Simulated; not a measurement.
antiNiAs-structured AcP

Level of theory: DFT, PBE, scalar-relativistic, no spin polarisation; plane waves to 600 eV with PAW datasets, Γ-centred 10×10×6 mesh, 0.05 eV Gaussian smearing; PAW files: the program's generated set soft_2.

```yaml
crystal:
  lattice:
    - [4.32702, 0.00000, 0.00000]
    - [-2.16351, 3.74731, 0.00000]
    - [0.00000, 0.00000, 7.55469]
  atoms:
    - { symbol: Ac, position: [0.33333, 0.66667, 0.25000] }
    - { symbol: Ac, position: [0.66667, 0.33333, 0.75000] }
    - { symbol: P, position: [0.00000, 0.00000, 0.00000] }
    - { symbol: P, position: [0.00000, 0.00000, 0.50000] }
```

The start was a prototype's sites filled with these elements, not a measured cell.

The run above is the reference. The same cell was run again with other input settings; several of them aren't fit for production, so the rows show the settings' effect and aren't properties of the material.

```tsv
keys changed	outcome	ΔE (meV/atom)	P (GPa)	gap on the mesh (eV)	cell moment (μB)	largest force component (eV/Å)	SCF iterations	rough core-seconds	new warnings
none (reference)	converged	0.0	0.0	metal	–	0.000	–	–	–
scf.mixing.algorithm: "anderson"; scf.mixing.beta: 0.5; kpoints.mp_grid.grid: [10, 10, 6] → [7, 7, 4]	converged	2.5	0.0	metal	–	0.000	9	14	–
scf.n_extra_bands: 32; hamiltonian.xc: "pbe" → "pbesol"	converged	–	-2.3	metal	–	0.000	7	23	–
crystal.symmetry: {"detect": false}; kpoints.mp_grid.shift: [0.5, 0.5, 0.5]	converged	-1.1	0.0	0.24	–	0.000	7	140	–
basis.ecutwfc: 600 → "25.7 Ry"; hamiltonian.dispersion: "d3bj"	converged	–	-4.7	metal	–	0.000	7	13	cutoff below recommended
scf.lower_state_search: "standard"	converged	0.0	0.0	metal	–	0.000	7	18	–
accuracy: "high"	converged	0.0	0.0	metal	–	0.000	9	30	–
```

These changes also left energy (to 0.1 meV/atom), pressure, gap, moment and forces as in the reference: basis.ecutwfc: 600 → "700 eV".

ΔE is the energy with the smearing extrapolated to zero. It is left out where the change alters the Hamiltonian or the spin treatment. The varied runs start from atomic densities (corrected by the program's trained start where that serves), with the default search for lower states unless a row changes it.

Problem. What happens with these changes: scf.convergence.dr2_threshold: 0.0001; hamiltonian.xc: "pbe" → "r2scan"?

Solution. outcome converged, P (GPa) 0.6, gap on the mesh (eV) metal, largest force component (eV/Å) 0.000, SCF iterations 6, rough core-seconds 30, new warnings force scf threshold loose; stress scf threshold loose.

The pair part of a dispersion correction pulls inward (a three-body part mostly pushes out), and in metals and ionic crystals with large ions it often overbinds.

1 further run (cut off, refused for memory, with changed atoms or starts, or in doubt) is left out.

Of the reference: These numbers lack spin–orbit coupling.

Hardware used for the timed runs behind this: 2 threads of Arm Neoverse V1. The hosts were shared, and the program was a development build.
